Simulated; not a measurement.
PbI₂:
Space group P6₃mc (No. 186); a = 4.464 Å, b = 4.464 Å, c = 13.650 Å, α = 90.00°, β = 90.00°, γ = 120.00°

| atom | site | symmetry | x | y | z |
|---|---|---|---|---|---|
| Pb | 2b | 3m. | 0.3333 | 0.6667 | 0.0000 |
| I | 2b | 3m. | 0.3333 | 0.6667 | 0.3633 |
| I | 2a | 3m. | 0.0000 | 0.0000 | 0.1367 |

This is the LDA-relaxed structure.

Q: All from DFT-LDA with PAW potentials, unless another level is named. Give the electronic dielectric constant ε∞ (DFPT).

A: 7.32 (xx = yy), 5.92 (zz).

Q: Give the Bader charges.

A: Pb +0.84, I -0.42 e.

Q: Give the Born charges (a third of the trace).

A: Pb +3.37, I -1.71 to -1.66 e.

Space group P6_3mc. The workflow started from a Materials Project entry (that database holds measured and hypothetical structures alike); the Crystallography Open Database files this formula in space group No. 186, but the cells were not matched. It is not the phase usual at ambient conditions (space group No. 164). The LDA relaxation kept the symmetry of its start; its stability against distortions is not shown here. A crystal of weakly bound layers computed without a dispersion correction: the cell and the soft elastic constants depend strongly on that. Scalar-relativistic: spin–orbit coupling is off unless named, which matters more the heavier the elements.

Potentials: the later of the program's two PAW sets.
